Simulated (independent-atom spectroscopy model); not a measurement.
**X-ray reflectivity of CoSi₂ / GaAs**

Calculated: specular X-ray reflectivity by Parratt recursion with Névot-Croce roughness and Henke factors; no beam divergence or background; θ is the grazing angle of incidence, not 2θ. Photon energy 6930.3 eV; layers from the top.

```
layer  density (g/cm³)  thickness (nm)  roughness of its top (nm)
CoSi₂             4.74            7.97                       0.85
 GaAs             5.32       substrate                       0.85
```

```tsv
θ (°)	log₁₀ R
0.1	-0.01
0.15	-0.01
0.2	-0.02
0.25	-0.02
0.3	-0.04
0.35	-0.12
0.4	-0.90
0.45	-1.35
0.5	-1.67
0.55	-1.90
0.6	-2.09
0.65	-2.27
0.7	-2.43
0.75	-2.60
0.8	-2.76
0.85	-2.93
0.9	-3.10
0.95	-3.27
1	-3.43
1.05	-3.57
1.1	-3.70
1.15	-3.82
1.2	-3.94
1.25	-4.05
1.3	-4.17
1.35	-4.29
1.4	-4.42
1.45	-4.56
1.5	-4.71
1.55	-4.86
1.6	-5.01
1.65	-5.15
1.7	-5.28
1.75	-5.40
1.8	-5.52
1.85	-5.64
1.9	-5.76
1.95	-5.88
2	-6.02
2.05	-6.16
```

The reflectivity stays below one half from 0.4° on. Away from its ends the grid shows no minima deeper than 0.02 in log₁₀ R, and log₁₀ R is -6.2 at 2.05°.
